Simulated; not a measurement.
The relaxed structure here is a generated cell of ZnAu: the first start was made by placing the elements on the sites of a structure type, and the end was not matched to a known phase here, so it may be hypothetical. Known forms of ZnAu include space group No. 221.

One starting cell of ZnAu (a generated cell, ZnAu built in the AFLOW prototype AB_tP8_136_g_f (as in BeO)) was relaxed twice with the program (plane waves, PAW, scalar-relativistic): with PBEsol at 420 eV and with PBE at 420 eV. The PBEsol result:

```
CELL_PARAMETERS angstrom
      8.11801     0.00000     0.00000
      0.00000     8.11801     0.00000
      0.00000     0.00000     2.67858
ATOMIC_POSITIONS crystal
  Zn 0.88453 0.11547 0.50000
  Zn 0.38453 0.38453 0.00000
  Zn 0.61547 0.61547 0.00000
  Zn 0.11547 0.88453 0.50000
  Au 0.80724 0.80724 0.50000
  Au 0.30724 0.69276 0.00000
  Au 0.69276 0.30724 0.00000
  Au 0.19276 0.19276 0.50000
```

```csv
quantity,PBEsol,PBE
space group,P4₂/mnm,P4₂/mnm
volume (Å³/atom),22.07,…
a (Å),8.118,…
c (Å),2.679,…
"gap (eV, no spin-orbit coupling)",0.00,…
```

### Question
What does PBE give for the same quantities?

### Answer

- volume (Å³/atom), PBE: 23.46
- a (Å), PBE: 8.268
- c (Å), PBE: 2.746
- gap (eV, no spin-orbit coupling), PBE: 0.00

Both levels end in the same structure; PBE's volume is 6.3 % larger. Neither column is exact.

No spin polarisation in the result.

The run could not lose the symmetry of its start, so the end can be a saddle point.

The program is a first-principles code.
